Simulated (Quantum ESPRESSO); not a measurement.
## Quadrupole interaction in CaMg(HI)$_{2}$ (changed cell)

```
CELL_PARAMETERS angstrom
      3.85838     0.00000     0.00000
      0.00000     3.85838     0.00000
      0.00000     0.00000     9.88445
ATOMIC_POSITIONS crystal
  Mg 0.00000 0.50000 0.11082
  Ca 0.50000 0.00000 0.88390
  H  0.50000 0.50000 0.00780
  H  0.00000 0.00000 0.00780
  I  0.00000 0.50000 0.71405
  I  0.50000 0.00000 0.27563
```
The cell was made here from a computed Materials Project entry: one of 2 Ca replaced by Mg, cell and atoms relaxed (PBE without dispersion, pw.x of a modified build of Quantum ESPRESSO, symmetry kept). The parent is CaHI in P4/nmm; whether this form has been observed was not checked. The swapped cell is a model, not a known phase. Stability against distortions was not tested. The layers lie 4.3 Å apart; this gap hangs on dispersion, and neither it nor the stacking was checked against the measured crystal.

Computed: field gradients by the PAW reconstruction of the field gradient on a scalar-relativistic PBE ground state (Quantum ESPRESSO, JTH datasets), 30 Ha, k-mesh 6×6×3 through Γ.

```csv
site,site symmetry,Vzz (10²¹ V/m²),η_Q,∣C_Q∣ (MHz)
Mg (atom 1),4mm,0.51,0.00,2.45 (²⁵Mg)
Ca (atom 2),4mm,1.42,0.00,1.40 (⁴³Ca)
"H (atoms 3, 4)",2mm,under 0.2,–,under 0.013 (²H)
I1 (atom 5),4mm,4.71,0.00,79.2 (¹²⁷I)
I2 (atom 6),4mm,-4.36,0.00,73.3 (¹²⁷I)
```

Quadrupole moments taken as inputs (sizes, barn, from the tables of PySCF and pymatgen): ²⁵Mg 0.199, ⁴³Ca 0.0408, ²H 0.00286, ¹²⁷I 0.696.

Principal values are ordered |Vxx| ≤ |Vyy| ≤ |Vzz|, η = (Vxx − Vyy)/Vzz, and C_Q = eQVzz/h is given by its size. Cores are frozen. Mg, Ca, I had no test against all-electron runs. Spin–orbit coupling is left out, a limit on I.
